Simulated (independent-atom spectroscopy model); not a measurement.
# X-ray reflectivity of PbS / GaN

Simulated: specular X-ray reflectivity by Parratt recursion with Névot-Croce roughness and Henke factors; no beam divergence or background; θ is the grazing angle of incidence, not 2θ. Photon energy 10000 eV; layers from the top.

```
layer  density (g/cm³)  thickness (nm)  roughness of its top (nm)
  PbS             6.65             8.1                       0.16
  GaN             6.15       substrate                       0.73
```

```csv
θ (°),log₁₀ R
0.1,-0.02
0.15,-0.04
0.2,-0.07
0.25,-0.14
0.3,-0.94
0.35,-1.32
0.4,-1.63
0.45,-1.91
0.5,-2.17
0.55,-2.39
0.6,-2.57
0.65,-2.71
0.7,-2.83
0.75,-2.94
0.8,-3.05
0.85,-3.18
0.9,-3.30
0.95,-3.42
1,-3.53
1.05,-3.61
1.1,-3.68
1.15,-3.75
1.2,-3.83
1.25,-3.91
1.3,-3.99
1.35,-4.07
1.4,-4.15
1.45,-4.21
1.5,-4.27
1.55,-4.33
1.6,-4.39
1.65,-4.45
1.7,-4.51
1.75,-4.57
1.8,-4.63
1.85,-4.68
1.9,-4.73
1.95,-4.78
2,-4.83
2.05,-4.88
```

The reflectivity stays below one half from 0.3° on. Away from its ends the grid shows no minima deeper than 0.02 in log₁₀ R, and log₁₀ R is -4.9 at 2.05°.
